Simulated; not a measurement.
Given:

Al$_{3}$BC$_{3}$:
```yaml
crystal:
  lattice:
    - [5.90097, 0.00000, 0.00000]
    - [-2.95048, 5.11039, 0.00000]
    - [0.00000, 0.00000, 15.86180]
  atoms:
    - { symbol: Al, position: [0.00000, 0.32055, 0.62271] }
    - { symbol: Al, position: [0.67945, 0.00000, 0.12271] }
    - { symbol: Al, position: [0.67945, 0.67945, 0.62271] }
    - { symbol: Al, position: [0.00000, 0.67945, 0.12271] }
    - { symbol: Al, position: [0.32055, 0.00000, 0.62271] }
    - { symbol: Al, position: [0.32055, 0.32055, 0.12271] }
    - { symbol: Al, position: [0.34680, 0.34680, 0.37770] }
    - { symbol: Al, position: [0.00000, 0.34680, 0.87770] }
    - { symbol: Al, position: [0.65320, 0.00000, 0.37770] }
    - { symbol: Al, position: [0.65320, 0.65320, 0.87770] }
    - { symbol: Al, position: [0.00000, 0.65320, 0.37770] }
    - { symbol: Al, position: [0.34680, 0.00000, 0.87770] }
    - { symbol: Al, position: [0.66667, 0.33333, 0.23902] }
    - { symbol: Al, position: [0.33333, 0.66667, 0.73902] }
    - { symbol: Al, position: [0.33333, 0.66667, 0.23902] }
    - { symbol: Al, position: [0.66667, 0.33333, 0.73902] }
    - { symbol: Al, position: [0.00000, 0.00000, 0.76622] }
    - { symbol: Al, position: [0.00000, 0.00000, 0.26622] }
    - { symbol: B, position: [0.00000, 0.00000, 0.99046] }
    - { symbol: B, position: [0.00000, 0.00000, 0.49046] }
    - { symbol: B, position: [0.33333, 0.66667, 0.00615] }
    - { symbol: B, position: [0.66667, 0.33333, 0.50615] }
    - { symbol: B, position: [0.66667, 0.33333, 0.00615] }
    - { symbol: B, position: [0.33333, 0.66667, 0.50615] }
    - { symbol: C, position: [0.00000, 0.00000, 0.90028] }
    - { symbol: C, position: [0.00000, 0.00000, 0.40028] }
    - { symbol: C, position: [0.33333, 0.66667, 0.09702] }
    - { symbol: C, position: [0.66667, 0.33333, 0.59702] }
    - { symbol: C, position: [0.66667, 0.33333, 0.09702] }
    - { symbol: C, position: [0.33333, 0.66667, 0.59702] }
    - { symbol: C, position: [0.66693, 0.66693, 0.75014] }
    - { symbol: C, position: [0.00000, 0.66693, 0.25014] }
    - { symbol: C, position: [0.33307, 0.00000, 0.75014] }
    - { symbol: C, position: [0.33307, 0.33307, 0.25014] }
    - { symbol: C, position: [0.00000, 0.33307, 0.75014] }
    - { symbol: C, position: [0.66693, 0.00000, 0.25014] }
    - { symbol: C, position: [0.00000, 0.00000, 0.08143] }
    - { symbol: C, position: [0.00000, 0.00000, 0.58143] }
    - { symbol: C, position: [0.33333, 0.66667, 0.91538] }
    - { symbol: C, position: [0.66667, 0.33333, 0.41538] }
    - { symbol: C, position: [0.66667, 0.33333, 0.91538] }
    - { symbol: C, position: [0.33333, 0.66667, 0.41538] }
```

This is the PBEsol-relaxed structure. Cartesian axes are those of the cell as given.

### Question
All from DFT-PBEsol with PAW potentials, unless another level is named. Predict the formation energy from the elements (no fitted shifts).

### Answer
-0.070 eV/atom.

### Question
Predict the HSE06 gap on the PBEsol cell.

### Answer
2.56 eV.

### Question
Predict the hole effective mass, band 1 of 2 at the edge.

### Answer
14 along x, 0.91 along z (mₑ).

### Question
Give the valence-band maximum.

### Answer
at Γ.

### Question
What about the conduction-band minimum?

### Answer
at M (3 equivalent valleys).

Space group P6_3cm. The workflow started from a Materials Project entry (that database holds measured and hypothetical structures alike); the Crystallography Open Database copy checked does not list it. Its standing as an ambient phase is unchecked. Symmetry was held in the PBEsol relaxation; its stability against distortions is not shown here. The references are the lowest solids computed at this level, not always the standard phases.

Potentials: the earlier of the program's two PAW sets. The files were generated under PBE; for other functionals the program regenerates the frozen cores, and for LDA and PBEsol the local potential too.
